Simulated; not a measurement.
# Pm-3m: 4 crystals compared

All 4 crystals share space group Pm-3m (No. 221) and the same kinds of sites, 2 atoms in the primitive cell. They are database entries and needn't be the stable phases. The set is a selection: crystals with an unstable lattice, a very soft shear in a metal or doubtful stress slopes were left out. Cells are relaxed by PAW under the functional.

Quantity: elastic moduli (Hill averages, relaxed ions; θ_D from sound speeds over directions). Level: r²SCAN, all-electron LAPW, scalar-relativistic.

```
crystal  cell (conventional)    k mesh  smearing (eV)
   ScZn          a = 3.331 Å  14×14×14           0.05
   ZnCu          a = 2.919 Å  14×14×14           0.05
    YZn          a = 3.565 Å  12×12×12           0.10
   BaZn          a = 4.081 Å  10×10×10           0.10
```

**Question.** Rank them by C11, lowest first.
A. ScZn
B. ZnCu
C. BaZn
D. YZn

**Answer.** C (41.9 GPa), D (101 GPa), A (117 GPa), B (182 GPa).

All values:

```json
{"crystal": "ScZn", "B (GPa)": "81.8", "G (GPa)": "49.1", "C11 (GPa)": "117", "C44 (GPa)": "74.8", "ν": "0.250", "θ_D (K)": "385"}
{"crystal": "ZnCu", "B (GPa)": "134", "G (GPa)": "69.3", "C11 (GPa)": "182", "C44 (GPa)": "108", "ν": "0.279", "θ_D (K)": "398"}
{"crystal": "YZn", "B (GPa)": "65.2", "G (GPa)": "39.2", "C11 (GPa)": "101", "C44 (GPa)": "50.1", "ν": "0.250", "θ_D (K)": "305"}
{"crystal": "BaZn", "B (GPa)": "22.6", "G (GPa)": "16.3", "C11 (GPa)": "41.9", "C44 (GPa)": "17.6", "ν": "0.210", "θ_D (K)": "184"}
```

Limits of these numbers: responses of metals move with mesh and smearing.

Run times: 4 timed runs behind this (r2SCAN elastic-constant; inputs of 2 atoms) took 3.3 to 18 min of wall time each, on one thread of various AMD EPYC, Arm Neoverse and Intel Xeon processors. Launch command: `dft run input.yaml --threads 1 --pin off --max-ram 2560MiB --backend cpu --events-out ev --progress --plain --runs-dir out`. The hosts were shared with other jobs. The program was a development build.
